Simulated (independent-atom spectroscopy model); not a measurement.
X-ray fluorescence of MgVCrP₂H₂O₁₀

Material: MgVCrP₂H₂O₁₀, density 3.203 g/cm³ (from a DFT-relaxed cell). Simulated primary fluorescence of a thick homogeneous sample (Sherman equation, xraylib cascade cross sections); no secondary enhancement or detector response. Only a fixed set of main lines is modelled (Kα, Kβ; from Sc Lℓ, Lη, Lα, Lβ1-4,6,15, Lγ1-3; from Gd Mα and Mβ, which are rough), and Siegbahn partners within 80 eV are merged at their weighted mean. Lines under 1 keV or 0.3 % are left out.

Input settings:

```yaml
task: "xrf"
elements: ["Mg", "V", "Cr", "P", "H", "O"]
counts: [1, 1, 1, 2, 2, 10]
density: 3.203   # g/cm^3
photon_energy: 40.0   # keV
incidence_angle: 45   # deg
take_off_angle: 45   # deg
```

Conditions: 40 keV photons, incidence 45°, take-off 45° from the surface.

```
energy (keV)  assignment  relative intensity  depth (μm)
       2.010     P Kα1,2                0.71         2.6
       4.950     V Kα1,2                58.1          19
       5.412    Cr Kα1,2               100.0          24
       5.427     V Kβ1,3                 9.9          24
       5.947    Cr Kβ1,3                 8.9          17
```

The depth is the 1/e sampling depth of each line in this geometry.

Question: How do the shares of the listed intensity compare with the atomic fractions?

Answer: Cr: 61.3 % of the intensity, 5.9 % of the atoms; V: 38.3 % of the intensity, 5.9 % of the atoms; P: 0.4 % of the intensity, 11.8 % of the atoms. Excitation, fluorescence yield and absorption in the matrix differ from line to line. No peak is listed for Mg, H, O (not excited, outside the range or under the cut).
